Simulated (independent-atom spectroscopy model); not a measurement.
Model calculation of the specular X-ray reflectivity by Parratt recursion with Névot-Croce roughness and Henke factors; no beam divergence or background; θ is the grazing angle of incidence, not 2θ. Photon energy 8047.8 eV (λ = 1.5406 Å).

Task: A film of AlAs lies on Si (density 2.33 g/cm³, roughness 0.95 nm). What thickness, density and surface roughness give this curve?

```csv
θ (°),log₁₀ R
0.08,-0.01
0.11,-0.01
0.14,-0.02
0.17,-0.02
0.2,-0.03
0.23,-0.06
0.26,-0.22
0.29,-1.19
0.32,-1.05
0.35,-1.50
0.38,-1.91
0.41,-1.74
0.44,-1.95
0.47,-2.45
0.5,-2.41
0.53,-2.33
0.56,-2.58
0.59,-2.99
0.62,-2.90
0.65,-2.82
0.68,-3.03
0.71,-3.42
0.74,-3.37
0.77,-3.26
0.8,-3.41
0.83,-3.77
0.86,-3.83
0.89,-3.68
0.92,-3.76
0.95,-4.08
0.98,-4.27
1.01,-4.11
1.04,-4.12
1.07,-4.36
1.1,-4.65
1.13,-4.56
1.16,-4.49
1.19,-4.65
1.22,-4.97
1.25,-5.00
```

Result: The curve was made with thickness 33 nm, density 3.52 g/cm³ and roughness 0.85 nm. In a fit the fringe spacing fixes the thickness, the fringe contrast, and the critical angle where the film's is the higher one, the density, and the decay at high angle the roughness. Three successive clear minima on this grid, from 0.86° to 1.1°, give λ/(2Δsin θ) ≈ 37 nm without a refraction correction.
